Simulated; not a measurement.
Relaxed polymorphs of ZrO2. All values below come from PBEsol (plane waves to 420 eV, PAW, scalar-relativistic). One row is withheld; estimate it from its structure type, its coordination and the trend of the others.

| structure | coordination | E − E(first row) (eV/atom) | V (Å³/atom) | gap (eV, no SOC) |
|---|---|---|---|---|
| P2₁/c, mP12, AFLOW prototype A2B_mP12_14_2e_e (C43, as in ZrO2) | – | 0.000 | 11.63 | 3.59 |
| I4₁/amd, tI12, anatase type | O 3, Zr 6 | 0.052 | 14.19 | 3.90 |
| Pnma, oP12, AFLOW prototype A2B_oP12_62_2c_c (C23, as in PbCl2) | – | 0.068 | 9.94 | 2.83 |
| Pnma, oP12 | – | 0.022 | 11.77 | 4.14 |
| P4₂/nmc, tP6 | – | 0.027 | 11.09 | 4.00 |
| Fm-3m, cF12, fluorite type | Zr 8 (cubic), O 4 (tetrahedral) | 0.048 | 10.82 | 3.33 |
| P4₂/mnm, tP6, rutile type | O 3 (trigonal planar), Zr 6 (octahedral) | … | … | … |
| Pca2₁, oP12 | – | 0.018 | 11.22 | 3.86 |

Task: Fill in the missing entries.

Result: 
- P4₂/mnm, tP6, rutile type, E − E(first row) (eV/atom): 0.076
- P4₂/mnm, tP6, rutile type, V (Å³/atom): 12.71
- P4₂/mnm, tP6, rutile type, gap (eV, no SOC): 3.59

The withheld cell: P4₂/mnm (No. 136), tP6, rutile type; a = b = 4.8513 Å, c = 3.2404 Å, α = β = γ = 90.00°; O 4g (0.306, 0.306, 0.500); Zr 2b (0.000, 0.000, 0.500). Coordination numbers (neighbours up to the widest gap in distance over summed covalent radii, below 1.35; n+m marks a second, longer set; metal–metal contacts left out).

 2 generated cells of layers, chains or molecules, poorly bound without dispersion, are left out. Each run could gain symmetry but not lose that of its start, so entries can be saddle points. From databases, or of a type measured for this composition: P2₁/c, mP12, AFLOW prototype A2B_mP12_14_2e_e (C43, as in ZrO2); Pnma, oP12 (the row without a prototype, a database entry); P4₂/nmc, tP6; Fm-3m, cF12, fluorite type; the others are generated cells (placed on structure types, drawn at random, substituted or restacked) . Of these, the PbCl2 type is a known high-pressure phase of ZrO2, and Pca2₁ is its known polar orthorhombic phase. Energies are at zero temperature and pressure, without zero-point motion. The runs use different k-meshes, so differences are rounded accordingly. No spin polarisation in the result. Gaps of cells over 8 atoms come from the SCF mesh and high-symmetry points alone.
